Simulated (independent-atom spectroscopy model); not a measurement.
Mn₂CrSbO₆: calculated X-ray and electron spectroscopy data

Density 5.665 g/cm³ (from a DFT-relaxed cell); formula mass 380 g/mol; mass fractions Mn 28.9 %, Cr 13.7 %, Sb 32.1 %, O 25.3 %.

**Photon attenuation.** Calculated by the mixture rule from the Elam, Ravel and Sieber tables (narrow beam).

| hν (keV) | μ/ρ (cm²/g) | half-value layer (mm) | photo (%) | coherent (%) | incoherent (%) |
| --- | --- | --- | --- | --- | --- |
| 5 | 345.7 | 0.00354 | 99.2 | 0.8 | 0.0 |
| 8.048 | 197.7 | 0.00619 | 99.1 | 0.9 | 0.0 |
| 15 | 37.07 | 0.0330 | 97.3 | 2.4 | 0.3 |
| 22.3 | 12.43 | 0.0984 | 94.7 | 4.3 | 1.0 |
| 30 | 5.491 | 0.223 | 91.3 | 6.4 | 2.3 |
| 47.4 | 5.019 | 0.244 | 93.9 | 3.4 | 2.6 |
| 50 | 4.355 | 0.281 | 93.3 | 3.6 | 3.1 |
| 100 | 0.7437 | 1.65 | 76.4 | 6.5 | 17.1 |
| 122.1 | 0.4754 | 2.57 | 67.1 | 7.1 | 25.8 |
| 205 | 0.1922 | 6.37 | 37.0 | 6.8 | 56.2 |

**Electron mean free paths.** Calculated: TPP-2M for λ, Dirac partial waves of free atoms for elastic scattering, and the effective attenuation length L = λ(1 − 0.738 ω), ω being the single-scattering albedo. The TPP-2M gap parameter is set to 0, which shortens the paths if the solid is an insulator. Both formulas are extrapolated above 2 keV.

TPP-2M valence count per formula unit: 61; free-electron plasmon energy 27.5 eV.

```tsv
energy (eV)	inelastic λ (nm)	elastic (nm)	transport (nm)	albedo	attenuation length (nm)
100	0.505	0.312	0.554	0.477	0.327
500	1.13	0.653	2.61	0.303	0.879
600	1.29	0.725	3.26	0.283	1.02
1090	1.99	1.03	7.05	0.221	1.67
1200	2.15	1.10	8.04	0.211	1.81
1400	2.42	1.21	9.94	0.196	2.07
3000	4.43	1.99	29.9	0.129	4.01
8000	9.99	4.02	138	0.068	9.50
```

**Photoelectron survey.** Simulated survey. Each area is atoms × Dirac-Hartree-Slater cross section × dipole angular factor (unpolarised light) × TPP-2M mean free path, with flat transmission and tabulated elemental binding energies, so there are no chemical shifts. The TPP-2M gap parameter is set to 0, which shortens the paths if the solid is an insulator. Listed are full shells bound by more than 14 eV, with kinetic energy above 150 eV and area above 1 % of the strongest (a doublet is listed only if both partners pass the cuts on binding and kinetic energy, and then whole if its stronger partner passes 1 %); Auger lines and the 2s levels of N, O and F are left out, and shallow levels are bands in real solids.

Conditions: photon energy 1253.6 eV, 54.7° between source and analyser.

```csv
binding energy (eV),assignment,relative intensity
32.1,Sb 4d5/2,15.2
33.3,Sb 4d3/2,10.5
42.2,Cr 3p,9.6
47.2,Mn 3p,23.0
74.1,Cr 3s,4.3
82.3,Mn 3s,9.7
95.6,Sb 4p,20.0
153.2,Sb 4s,5.6
528.2,Sb 3d5/2,93.1
532.0,O 1s,100.0
537.5,Sb 3d3/2,63.5
574.1,Cr 2p3/2,42.2
583.8,Cr 2p1/2,21.6
638.7,Mn 2p3/2,91.2
649.9,Mn 2p1/2,46.4
696.0,Cr 2s,16.2
766.4,Sb 3p3/2,35.6
769.1,Mn 2s,31.2
812.7,Sb 3p1/2,15.7
940.0,Sb 3s,9.0
```

**Core-loss edges.** Calculated core-loss signals from Born partial cross sections, each subshell integrated from its own tabulated edge; fine structure, white lines and giant resonances are missing. Listed are K, p, d and f edges from 35 to 3200 eV; where a pair is split by more than 0.35 of the window only the lower edge is given, and overlap of windows is ignored.

Conditions: 80 keV beam, collection semi-angle 10 mrad, window 200 eV.

```
edge (eV)  assignment  relative intensity  cross section (b)
       42     Cr M2,3                70.7              98400
       47     Mn M2,3               100.0              69600
       96     Sb N2,3                17.0              23600
      528     Sb M4,5                11.4              15900
      532         O K                 9.1               2120
      574     Cr L2,3                 4.5               6220
      639     Mn L2,3                 6.5               4510
      766     Sb M2,3                0.86               1200
```
